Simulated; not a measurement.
A relaxed structure of GaAs. Level of theory: PBE (plane waves to 420 eV, PAW, scalar-relativistic).

```
CELL_PARAMETERS angstrom
      4.04941     0.00000     0.00000
     -2.02470     3.50689     0.00000
      0.00000     0.00000     6.67613
ATOMIC_POSITIONS crystal
  Ga 0.66667 0.33333 0.99961
  Ga 0.33333 0.66667 0.49961
  As 0.66667 0.33333 0.62559
  As 0.33333 0.66667 0.12559
```

Question: Determine the symmetry and give the standard cell with its independent sites.

Answer: Space group P6₃mc (No. 186); a = b = 4.049 Å, c = 6.676 Å, α = β = 90.00°, γ = 120.00°

```json
[
 {"atom": "Ga", "site": "2b", "symmetry": "3m.", "x": "0.3333", "y": "0.6667", "z": "0.4996"},
 {"atom": "As", "site": "2b", "symmetry": "3m.", "x": "0.3333", "y": "0.6667", "z": "0.1256"}
]
```

This is the wurtzite type.

Question: Give the shortest distances between elements (the closest pairs, up to four, under 3.6 Å).

Answer: As–Ga 2.48 Å.

| Quantity | Result |
|---|---|
| Volume per atom | 23.70 Å³ |

No spin polarisation in the result.

The run could not lose the symmetry of its start.

The first start was generated by placing the elements on the sites of a structure type. Materials Project lists a structure of GaAs in the same space group, P6₃mc (No. 186); the sites were not compared with it, nor with measured phases. Known forms of GaAs include space group No. 216.
